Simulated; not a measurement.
Input file for the program:

Input:
```yaml
crystal:
  lattice:
    - [2.6809822707, 0.0, 0.0]
    - [-1.3404911354, 2.3217987536, 0.0]
    - [0.0, 0.0, 8.7476683914]
  atoms:
    - { symbol: Rh, position: [0.0, 0.0, 0.0] }
    - { symbol: Rh, position: [0.0, 0.0, 0.5] }
    - { symbol: Rh, position: [0.3333333333, 0.6666666667, 0.25] }
    - { symbol: Rh, position: [0.6666666667, 0.3333333333, 0.75] }
kpoints:
  mp_grid: { grid: [17, 17, 5] }
  band_path:
    path:
      - [[0.0, 0.0, 0.0], [0.5, 0.0, 0.0], [0.3333333333, 0.3333333333, 0.0], [0.0, 0.0, 0.0], [0.0, 0.0, 0.5], [0.5, 0.0, 0.5], [0.3333333333, 0.3333333333, 0.5], [0.0, 0.0, 0.5]]  # Γ-M-K-Γ-A-L-H-A
      - [[0.5, 0.0, 0.5], [0.5, 0.0, 0.0]]  # L-M
      - [[0.3333333333, 0.3333333333, 0.5], [0.3333333333, 0.3333333333, 0.0]]  # H-K
    npoints: 12
hamiltonian:
  xc: r2scan
  dispersion: d4
  pseudopotentials: { kind: paw }
scf:
  n_extra_bands: 8
  convergence: { dr2_threshold: 0.0000000001 }
  occupations: { method: gaussian, width: 0.1 }
checkpoint: { write: metal.run }
output:
  forces: true
  stress: true
  eigenvalues: true
  cutoff_correction: 700 eV
  dos:
    e_range: [-15.0, 12.0]
    de: 0.05
    nscf_kmesh: { grid: [27, 27, 7] }
    projected: { site_lists: { cell: [Rh] } }
```

Output (shortened):

```
Pseudopotential: Rh, paw, valence charge 17
Functional definition: r2SCAN
Crystal: 4 atoms, lattice volume = 54.452 Å³
Basis set: ecut = 500 eV, 1387 PW (Γ), exchange–correlation on 80×80×256 points (64 copies of the dense FFT grid, shifted against one another)
Bands: 42, of which v1, the nominal top of the filled ones, is band 34 counted from 1 (33 counted from 0)
Symmetry: 24 space group operations
Space group: P63/mmc (ITA 194), of the structure as read, at distance tolerance 3.8e-5 Å
k-points: 99 of 1445
SCF iter   1: F=—  HF=-25662.096991 eV  |F-HF|=—  |Δ(HF+E_count)|=         —  Δρ=1.12e-2  dr2=1.66e-2  dr2_τ=3.50e-2  ethr=1.77e-3  ⟨swp⟩=6.0  Hψ=15098  notcnv=0  defer=15
preconditioner: auto → Kerker (q_TF=auto, 2.831 Å⁻¹)
SCF iter   2: F=—  HF=-25662.141808 eV  |F-HF|=—  |Δ(HF+E_count)|=   4.48e-2  Δρ=6.97e-3  dr2=8.58e-3  dr2_τ=9.99e-4  ethr=2.44e-5  ⟨swp⟩=2.0  Hψ=6929  notcnv=0  defer=79
SCF iter   3: F=—  HF=-25662.144434 eV  |F-HF|=—  |Δ(HF+E_count)|=   2.63e-3  Δρ=3.26e-3  dr2=1.00e-2  dr2_τ=8.90e-4  ethr=1.26e-5  ⟨swp⟩=2.1  Hψ=5943  notcnv=0  defer=79
SCF iter   4: F=—  HF=-25662.144018 eV  |F-HF|=—  |Δ(HF+E_count)|=   4.16e-4  Δρ=8.91e-4  dr2=5.77e-4  dr2_τ=9.47e-5  ethr=1.26e-5  ⟨swp⟩=1.0  Hψ=4016  notcnv=0  defer=79
SCF iter   5: F=—  HF=-25662.144020 eV  |F-HF|=—  |Δ(HF+E_count)|=   1.87e-6  Δρ=3.08e-4  dr2=2.80e-5  dr2_τ=4.84e-6  ethr=8.48e-7  ⟨swp⟩=1.2  Hψ=4034  notcnv=0  defer=79
SCF iter   6: F=—  HF=-25662.144035 eV  |F-HF|=—  |Δ(HF+E_count)|=   1.42e-5  Δρ=8.30e-5  dr2=3.70e-6  dr2_τ=2.95e-7  ethr=4.11e-8  ⟨swp⟩=2.0  Hψ=5775  notcnv=0  defer=79
SCF iter   7: F=—  HF=-25662.144037 eV  |F-HF|=—  |Δ(HF+E_count)|=   2.69e-6  Δρ=3.38e-5  dr2=3.88e-7  dr2_τ=2.80e-8  ethr=5.44e-9  ⟨swp⟩=2.0  Hψ=5788  notcnv=0  defer=79
SCF iter   8: F=—  HF=-25662.144038 eV  |F-HF|=—  |Δ(HF+E_count)|=   6.72e-7  Δρ=9.90e-6  dr2=6.07e-8  dr2_τ=2.60e-9  ethr=5.70e-10  ⟨swp⟩=2.0  Hψ=5830  notcnv=0  defer=79
SCF iter  11: F=-25662.144038 eV  HF=-25662.144038 eV  |F-HF|=1.46e-11  |Δ(HF+E_count)|=  5.82e-11  Δρ=1.61e-7  dr2=8.53e-12  dr2_τ=1.23e-12  ethr=1.00e-12  ⟨swp⟩=7.3  Hψ=14711  notcnv=0
SCF 1 converged in 11 iterations: F = -25662.144038 eV  dr2 = 8.53e-12
NSCF: frozen V_eff on 111 k-points
NSCF: frozen V_eff on 300 k-points
SCF converged after 11 iterations
Free energy (F): -25662.144038 eV
Harris-Foulkes:  -25662.144038 eV  (|F-HF|=1.46e-11)
Internal energy: -25662.116433 eV  (E = F + TS)
E sigma→0 (E₀):  -25662.130236 eV
Entropy (-TS):   -0.027605 eV (-6.901 meV/atom)
Estimated correction to a cutoff of 700 eV: -0.004373 eV
Fermi energy:    22.522644 eV
--- Per-component energies (eV) ---
  E_band       = -392.419068
  E_kinetic    = 2294.280081
  E_local      = -6209.025250  (includes V_loc(G=0)·N_el)
  E_nonlocal   = 1421.554526
  E_hartree    = 2186.057943
  E_xc         = -867.803312
  E_vxc        = -1257.378142  (∫ρ·V_xc dr)
  E_paw        = -14416.947053  (= ΣΔE_a)
  E_vpaw       = -1099.027651  (= ΣTr[D̂ρ^β])
  E_aug_tail   = 0.002650  (compensation charges beyond the density's cutoff)
  E_vtau       = 85.059018  (kinetic-family band-sum trace: ∫τ·v_τ [+ j·A + Jᵃ·Aᵃ] dr)
  E_ewald      = -10067.622153
  E_disp       = -1.134027  (pairwise vdW)
  E_core_change = -1.479838  (= ΣΔE_core)
  E_smearing   = -0.027605  (= −TS)
  E_closure    =  0.000000  (closes the sum)
  Σ components = -25662.144038   (vs F -25662.144038, Δ=0.00e0)
  [band-id]    e_kinetic+e_local+e_nonlocal+2·e_hartree+e_vxc+e_vpaw+e_augmentation_tail+e_vtau = -392.418882   (vs E_band -392.419068, Δ=1.85e-4)
--- Forces (eV/Å), atoms counted from 1 ---
  atom   1  Rh     0.00000000     0.00000000     0.00000000
  atom   2  Rh     0.00000000     0.00000000     0.00000000
  atom   3  Rh     0.00000000     0.00000000     0.00000000
  atom   4  Rh     0.00000000     0.00000000     0.00000000
  max |Σ_I F_I| component: 0.0 eV/Å
--- Stress (GPa, compression-positive) ---
       -0.000076       0.000000       0.000000
        0.000000      -0.000076       0.000000
        0.000000       0.000000       0.000592
  P = ⅓ Tr σ = 0.0001 GPa (0.001 kbar)
--- Band table (eV; the first three rows and the last of 99) ---
  k-point 0: bands = ["-58.6729", "-58.6178", "-58.5978", "-58.5422", "-26.1046", "-25.7152", "-25.7028", "-25.4072", "-25.4072", "-25.3623", "-25.3623", "-25.3388", "-25.3388", "-25.2992", "-25.2935", "-25.2935", "14.2669", "16.0860", "16.1075", "16.1240", …
  k-point 1: bands = ["-58.6698", "-58.6301", "-58.5854", "-58.5453", "-26.0856", "-25.8328", "-25.5838", "-25.4045", "-25.4045", "-25.3714", "-25.3714", "-25.3297", "-25.3297", "-25.3196", "-25.2962", "-25.2962", "14.3736", "15.6864", "16.1146", "16.2945", …
  k-point 2: bands = ["-58.6608", "-58.6469", "-58.5684", "-58.5544", "-26.0301", "-25.9432", "-25.4699", "-25.3969", "-25.3969", "-25.3852", "-25.3852", "-25.3786", "-25.3158", "-25.3158", "-25.3039", "-25.3039", "14.6821", "15.1512", "16.1900", "16.2764", …
  k-point 98: bands = ["-58.5229", "-58.5226", "-58.5020", "-58.5017", "-25.9279", "-25.9206", "-25.8953", "-25.8706", "-25.7868", "-25.7626", "-25.7433", "-25.7083", "-25.5415", "-25.5115", "-25.4952", "-25.4812", "17.0314", "17.0552", "17.6059", "17.6769", …
```

Cost: very roughly 90 core-seconds on shared cores.

Space group P6_3/mmc (dhcp (α-La type)). The first step of the workflow began from a Materials Project structure, measured or hypothetical; the Crystallography Open Database copy checked does not list it. It is not the phase usual at ambient conditions (space group No. 225). The r²SCAN+D4 relaxation kept the symmetry of its start; whether a distortion lowers the energy is not shown. The run is not spin-polarised. The pairwise dispersion correction was not fitted to metals. Scalar-relativistic: spin–orbit coupling is off unless named, which matters more the heavier the elements.

Potentials: the later of the program's two PAW sets.

The program is a plane-wave DFT code.
